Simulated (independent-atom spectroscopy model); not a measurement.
Simulated: angle-resolved photoelectron peak ratio of a uniform film on a substrate, with effective attenuation lengths from TPP-2M inelastic mean free paths (nominal band gaps) corrected for elastic scattering by the single-scattering albedo, Dirac-Hartree-Slater cross sections, magic-angle geometry in the dipole approximation. Angles are from the surface normal. Film IrO₂ (10.39 g/cm³) on SiC (3.21 g/cm³), photon energy 9251.7 eV, peaks Ir 3p3/2 (film) and Si 1s (substrate).

Attenuation lengths: 6.13 nm for the film peak in the film, 6.70 nm for the substrate peak in the film and 11.2 nm in the substrate.

Question: The model is R = R∞·[1 − exp(−d/(L_f cos θ))]/exp(−d/(L_s cos θ)), with L_f and L_s the lengths of the film and substrate peaks in the film, and R∞ = 1.751 the ratio of the two bulk signals. How thick is the film?

```csv
emission angle (°),film/substrate ratio
0,0.0934
10,0.0949
20,0.0995
30,0.108
40,0.123
45,0.133
50,0.147
55,0.166
```

Answer: d = 0.32 nm. At normal emission 1 − exp(−d/L_f) = 0.0509 and exp(−d/L_s) = 0.953, which gives R ≈ 0.0934.
